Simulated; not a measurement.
## Quadrupolar parameters in Li6B4O9

The cell is a Materials Project structure (computed, not necessarily an observed phase), taken as it stands.

Space group P-1 (No. 2); a = 6.7288, b = 7.1635, c = 8.5032 Å, α = 93.47°, β = 100.98°, γ = 98.61°.

| site | Wyckoff | site symmetry | x | y | z |
| --- | --- | --- | --- | --- | --- |
| Li1 | 2i | 1 | 0.0644 | 0.0434 | 0.8730 |
| Li2 | 2i | 1 | 0.0921 | 0.6645 | 0.2109 |
| Li3 | 2i | 1 | 0.0614 | 0.1968 | 0.5207 |
| Li4 | 2i | 1 | 0.2536 | 0.6802 | 0.9476 |
| Li5 | 2i | 1 | 0.3744 | 0.4592 | 0.3570 |
| Li6 | 2i | 1 | 0.3967 | 0.2916 | 0.7690 |
| B13 | 2i | 1 | 0.2348 | 0.5831 | 0.5698 |
| B14 | 2i | 1 | 0.2644 | 0.3620 | 0.0683 |
| B15 | 2i | 1 | 0.2858 | 0.9029 | 0.7053 |
| B16 | 2i | 1 | 0.3352 | 0.0392 | 0.1550 |
| O21 | 2i | 1 | 0.1491 | 0.6503 | 0.4324 |
| O22 | 2i | 1 | 0.1253 | 0.9890 | 0.6574 |
| O23 | 2i | 1 | 0.1915 | 0.3093 | 0.9091 |
| O24 | 2i | 1 | 0.3045 | 0.2272 | 0.1850 |
| O25 | 2i | 1 | 0.1932 | 0.9114 | 0.0548 |
| O26 | 2i | 1 | 0.2677 | 0.7051 | 0.7204 |
| O27 | 2i | 1 | 0.3173 | 0.4183 | 0.5760 |
| O28 | 2i | 1 | 0.3073 | 0.5461 | 0.1346 |
| O29 | 2i | 1 | 0.5181 | 0.9848 | 0.2356 |

One atom of each set is listed.

Level of theory: DFT, r2SCAN, plane waves and PAW, scalar-relativistic, 500 eV cutoff, Γ-centred 4×3×3 k-points, Fermi–Dirac smearing 0.02 eV.

Conventions: |V_zz| ≥ |V_yy| ≥ |V_xx|, η = (V_xx − V_yy)/V_zz, C_Q = eQV_zz/h. ν_Q = 3|C_Q|/[2I(2I − 1)].

⁶Li: I = 1, Q = -0.8080 mb; 10B: I = 3, Q = 84.59 mb; O-17: I = 5/2, Q = -25.58 mb. Quadrupole moments are those of Pyykkö's year-2017 table.

Task: Which values are expected at the nuclei?

Result: 

| site | atoms | first shell | C_Q (MHz) | η | ν_Q (MHz) |
| --- | --- | --- | --- | --- | --- |
| Li1 | 2 | 4 O at 1.95–2.01 Å; also 4 O at 2.85–3.27 Å | -0.003 | 0.79 | 0.004 |
| Li2 | 2 | 4 O at 1.86–2.37 Å; also 5 Li at 2.56–3.16 Å, 1 O at 3.31 Å | -0.006 | 0.46 | 0.009 |
| Li3 | 2 | 4 O at 1.99–2.12 Å; also 2 O at 2.92–3.27 Å | -0.003 | 0.27 | 0.005 |
| Li4 | 2 | 3 O at 1.91–1.97 Å; also 2 O at 2.62–3.23 Å | -0.008 | 0.52 | 0.012 |
| Li5 | 2 | 5 O at 2.00–2.34 Å; also 1 Li at 2.60 Å | 0.004 | 0.43 | 0.005 |
| Li6 | 2 | 4 O at 1.95–2.14 Å; also 2 O at 2.62–3.24 Å | -0.003 | 0.49 | 0.004 |
| B13 | 2 | 3 O at 1.35–1.47 Å | 5.10 | 0.73 | 0.510 |
| B14 | 2 | 3 O at 1.36–1.44 Å | 5.31 | 0.61 | 0.531 |
| B15 | 2 | 3 O at 1.33–1.42 Å | 5.59 | 0.53 | 0.559 |
| B16 | 2 | 3 O at 1.35–1.41 Å | 5.53 | 0.41 | 0.553 |
| O21 | 2 | 1 B at 1.35 Å, 2 Li at 1.86–2.00 Å; also 1 Li at 2.34 Å | 3.76 | 0.68 | 0.563 |
| O22 | 2 | 1 B at 1.33 Å, 3 Li at 1.98–2.04 Å; also 2 Li at 2.62–3.31 Å | 4.20 | 0.33 | 0.629 |
| O23 | 2 | 1 B at 1.36 Å, 3 Li at 1.95–2.03 Å; also 2 Li at 2.62–3.27 Å | 3.86 | 0.61 | 0.579 |
| O24 | 2 | 2 B at 1.41–1.44 Å, 1 Li at 2.08 Å; also 2 Li at 2.85–2.95 Å | -5.76 | 0.87 | 0.863 |
| O25 | 2 | 1 B at 1.35 Å, 3 Li at 1.97–2.01 Å; also 1 Li at 2.37 Å | 4.57 | 0.31 | 0.686 |
| O26 | 2 | 2 B at 1.42–1.47 Å, 1 Li at 1.97 Å; also 3 Li at 2.92–3.24 Å | 5.96 | 0.83 | 0.894 |
| O27 | 2 | 1 B at 1.38 Å, 4 Li at 1.95–2.12 Å | 3.87 | 0.78 | 0.581 |
| O28 | 2 | 1 B at 1.37 Å, 4 Li at 1.91–2.13 Å | 3.97 | 0.52 | 0.595 |
| O29 | 2 | 2 B at 1.41–1.42 Å, 1 Li at 2.14 Å; also 3 Li at 3.15–3.29 Å | -5.36 | 0.46 | 0.803 |

At Li4, B13, B14, B15 and B16 V_zz stands upright on the plane through its three neighbours (within 5°) in each case.

At this cell the principal stresses reach 5 GPa in size with r2SCAN, which can matter for small gradients. The largest force is 0.5 eV/Å, so the atoms aren't at the calculated equilibrium and relaxing them would move these values. With these PAW files V_zz is typically within 2 to 3 % of all-electron values, but misses above 10 % occur on Li.

Timing: the run behind this (38 atoms in its input) needed 3.4 min of wall time on one thread of Arm Neoverse V2. Launch command: `dft run input.yaml --threads 1 --pin off --max-ram 2560MiB --backend cpu --events-out ev --progress --plain --runs-dir out`. The host was shared, and the program was a development build.
